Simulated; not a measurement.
Relaxed-ion elastic tensor of Ba (bcc (W type), Im-3m) in GPa (Voigt order), PBEsol in a plane-wave PAW code; density 3.93 g/cm³, 57.96 Å³ per atom.

```json
[
 {"": "1", "1": "12.7", "2": "7.5", "3": "7.5", "4": "0.0", "5": "0.0", "6": "0.0"},
 {"": "2", "1": "7.5", "2": "12.7", "3": "7.5", "4": "0.0", "5": "0.0", "6": "0.0"},
 {"": "3", "1": "7.5", "2": "7.5", "3": "12.7", "4": "0.0", "5": "0.0", "6": "0.0"},
 {"": "4", "1": "0.0", "2": "0.0", "3": "0.0", "4": "11.2", "5": "0.0", "6": "0.0"},
 {"": "5", "1": "0.0", "2": "0.0", "3": "0.0", "4": "0.0", "5": "11.2", "6": "0.0"},
 {"": "6", "1": "0.0", "2": "0.0", "3": "0.0", "4": "0.0", "5": "0.0", "6": "11.2"}
]
```

Problem. Is the crystal mechanically stable?

Solution. Yes: the smallest eigenvalue of C is 5.2 GPa.

Problem. Work out the Voigt, Reuss and Hill averages.

Solution. K_V = 9.2, K_R = 9.2, K_H = 9.2; G_V = 7.8, G_R = 4.8, G_H = 6.3 GPa.

Problem. Give Young's modulus, Poisson's ratio, Pugh's ratio and the universal anisotropy index.

Solution. E = 9KG/(3K + G) = 15.4 GPa; ν = 0.22; K/G = 1.47 (brittle by the Pugh limit of 1.75); A_U = 5G_V/G_R + K_V/K_R − 6 = 3.08.

Problem. Estimate the sound speeds and the Debye temperature.

Solution. v_l = √((K + 4G/3)/ρ) = 2120 m/s, v_t = √(G/ρ) = 1260 m/s, mean 1400 m/s; Θ = (h/k)(3n/4πV)^(1/3) v_m = 108 K.

Problem. Give the Zener ratio and Young's modulus along [100], [110] and [111].

Solution. A = 2C44/(C11 − C12) = 4.34; 1/E = S11 − 2(S11 − S12 − S44/2)Γ with Γ = 0, 1/4, 1/3 gives 7.1, 15.0, 24.0 GPa.

Problem. Solve the Christoffel equation for the three sound speeds along [100], [110], [111].

Solution. Eigenvalues of C_ijkl n_j n_l equal ρv². In km/s, slowest first: [100] 1.69, 1.69, 1.79; [110] 0.81, 1.69, 2.33; [111] 1.18, 1.18, 2.48.

The cell was relaxed with PBEsol under the symmetry of its start. As this level gives no gap, shear constants depend on the k-mesh and smearing (Fermi–Dirac, 0.1 eV here). Scalar-relativistic: spin–orbit coupling is off unless named, which matters more the heavier the elements.

Potentials: the earlier of the program's two PAW sets. The files were generated under PBE; for other functionals the program regenerates the frozen cores, and for LDA and PBEsol the local potential too.
